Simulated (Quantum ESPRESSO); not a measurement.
NaBH4, space group P-42₁c (No. 114):

```
NaBH4
1.0
    4.23356     0.00000     0.00000
    0.00000     4.23356     0.00000
    0.00000     0.00000     5.91481
Na B H
2 2 8
Direct
  0.50000   0.50000   0.50000
  0.00000   0.00000   0.00000
  0.50000   0.50000   0.00000
  0.00000   0.00000   0.50000
  0.99182   0.23592   0.38092
  0.23592   0.00818   0.61908
  0.00818   0.76408   0.38092
  0.76408   0.99182   0.61908
  0.49182   0.26408   0.11908
  0.73592   0.49182   0.88092
  0.50818   0.73592   0.11908
  0.26408   0.50818   0.88092
```
The cell was made here from a computed Materials Project entry: strained by +2 % along the unique axis and by -1 % across it, atoms relaxed (PBE without dispersion, pw.x of a modified build of Quantum ESPRESSO, symmetry kept). The parent is NaBH4 in P-42₁c; whether this form has been observed was not checked. Stability against distortions was not tested.

```tsv
site	Wyckoff letter	site symmetry
Na	a	-4
B	b	-4
H	e	1
```

Cores are frozen. Against all-electron runs on small test molecules, this scheme's |Vzz| missed by −3 to +1 % on H.

Problem. Where does symmetry force the field gradient to vanish or to be axial, and what does a PBE PAW density (pw.x of Quantum ESPRESSO, JTH datasets) with the all-electron reconstruction of Petrilli and co-workers give?

Solution. 
```
site                                by symmetry  Vzz (a.u.)   η_Q
----  -----------------------------------------  ----------  ----
Na    axial, η = 0 (an axis of order 3 or more)  under 0.02     –
B     axial, η = 0 (an axis of order 3 or more)  under 0.02     –
H                                     η is free       0.179  0.01
```
